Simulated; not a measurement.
AlGaAs$_{2}$ in space group R3m (No. 160; Al on 3a, Ga on 3a, As on 3a, As on 3a) at seven volumes, plane-wave PAW r²SCAN, shape and atoms relaxed at each. One row is withheld.

| V (Å³/atom) | P (GPa) | gap on the k-mesh (eV) |
|---|---|---|
| 20.771 | 8.59 | 1.60 |
| 21.456 | ? | ? |
| 22.140 | 2.42 | 1.52 |
| 22.825 | 0.00 | 1.34 |
| 23.510 | -2.05 | 1.16 |
| 24.195 | -3.80 | 0.98 |
| 24.879 | -5.27 | 0.80 |

Q: Fit the shown pressures and predict the withheld one.

A: P = (3/2)B₀(x^(7/2) − x^(5/2))[1 + (3/4)(B′ − 4)(x − 1)] with x = (V₀/V)^(2/3). Least squares on the six rows gives V₀ = 22.826 Å³/atom, B₀ = 74.0 GPa, B′ = 4.40. At V = 21.456, x = 1.0421 and P = 5.25 GPa. The run itself gave 5.25 GPa.

Q: Do the same for the gap.

A: A parabola in y = ln(V/V₀) gives E_g = 1.35 + (-4.8)y + (-21)y² eV; at y = -0.0619 that is 1.56 eV. The run gave 1.65 eV, so one smooth curve does not hold; the edges may move to other bands or points.

The workflow started from a Materials Project entry (that database holds measured and hypothetical structures alike); the Crystallography Open Database copy checked does not list it. With Al and Ga taken as one species the cell has the higher symmetry F-43m, so it may be an ordered model of a mixed-site phase. Its standing as an ambient phase is unchecked. The cell was relaxed with r²SCAN under the symmetry of its start; its stability against distortions is not shown here. Scalar-relativistic: spin–orbit coupling is off unless named, which matters more the heavier the elements.

Potentials: the later of the program's two PAW sets.
